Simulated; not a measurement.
## RaSn3 in the AuCu3-type structure

Computed with an electronic-structure code (plane waves, PAW, 600 eV cutoff): PBEsol, scalar-relativistic, no spin polarisation, 6×6×6 k-mesh, Gaussian smearing of 0.05 eV; PAW files: the program's generated set soft_2.

```
Ra Sn
1.0
     4.98991    0.00000    0.00000
     0.00000    4.98991    0.00000
     0.00000    0.00000    4.98991
Ra Sn
1 3
Direct
  0.00000 0.00000 0.00000
  0.00000 0.50000 0.50000
  0.50000 0.50000 0.00000
  0.50000 0.00000 0.50000
```

The structure was built from a prototype; whether the compound forms in it isn't claimed.

The cell above was scaled in volume, its shape and atoms being fixed by the lattice's symmetry. Energies are counted from the cell above.

| V (Å³/atom) | ΔE (meV/atom) | P (GPa) |
| --- | --- | --- |
| 29.82 | 6.7 | 1.8 |
| 30.44 | 1.7 | 0.8 |
| 31.06 | 0.0 | 0.0 |
| 31.68 | ? | ? |
| 32.30 | 5.7 | -1.5 |

Task: Fill in the withheld row.

Result: ΔE (meV/atom): 1.4, P (GPa): -0.8.

Task: What do the points give for the equilibrium volume, the bulk modulus and its pressure derivative (third-order Birch–Murnaghan)?

Result: V0 = 31.08 Å³/atom, B0 = 40 GPa, B0′ isn't fixed: the energies give 2.9, and a fit of the pressures differs by over 0.35.

B0·V0 = 39.7 GPa × 31.08 Å³ = 7.70 eV/atom sets the scale: near the minimum ΔE ≈ ½ B0 V0 x², with x = V/V0 − 1, and a pressure of 0.4 GPa squeezes the volume by about 1 %. At the ends of the curve: x = −4.0 % predicts 6.3 meV/atom and the run gives 6.7; x = +3.9 % predicts 6.0 meV/atom and the run gives 5.7. The lopsidedness is anharmonic: atoms resist being pushed together more than being pulled apart.

For elements this heavy, spin–orbit coupling would shift levels and gaps; it isn't included here. The run is a metal.

Timing: 5 of the runs behind this (PBEsol single point; inputs of 4 atoms) needed 4.3 to 16 s of wall time each (median 5 s), on 4 threads (processor not recorded). The program was a development build.
